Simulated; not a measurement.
AlN (rock salt, space group No. 225), plane-wave PAW PBE, all energies at zero smearing, with the estimated change up to a 700 eV cutoff added, with one set of potentials and settings (totals compare only within such a set). Cell of 2 atoms (1 Al, 1 N): -923.922 eV.

| element | reference phase | E (eV/atom) |
|---|---|---|
| Al | Fm-3m, 1 atoms in the cell | -537.5049 |
| N | Pa-3, 8 atoms in the cell | -384.0325 |

Formation energy per atom, worked out: (-923.922 − 1×(-537.5049) − 1×(-384.0325))/2 = -1.192 eV/atom (-115 kJ per mol of atoms), at 0 K, without zero-point energy or fitted corrections.

This is a known high-pressure phase of the composition, computed here at zero pressure and temperature. The cell was relaxed with PBE under the symmetry of its start; its stability against distortions is not shown here. The references are the lowest solids computed at this level, not always the standard phases (solids in place of the gases).

Potentials: the later of the program's two PAW sets.
